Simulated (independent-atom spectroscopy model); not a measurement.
# TlPPbS₄: electron backscattering and penetration

Material: TlPPbS₄, density 5.078 g/cm³ (from a DFT-relaxed cell). Monte Carlo simulation with 6000 electron tracks, free-atom Dirac elastic cross sections and the Joy-Luo stopping power; no straggling, secondaries or channelling.

Beam tilt 0° from the normal.

```csv
beam (keV),backscatter coefficient,mean exit energy / beam energy,depth holding 99 % of tracks (nm),median deposition depth (nm),radius holding 90 % of exits (nm)
2,0.36,0.71,65,19,30
15,0.40,0.74,1200,350,630
30,0.42,0.76,3600,1100,1900
```

Run: 1.4 s of CPU time on 1 thread of Intel(R) Xeon(R) Processor @ 2.60GHz (shared host), peak memory 0.87 GiB.
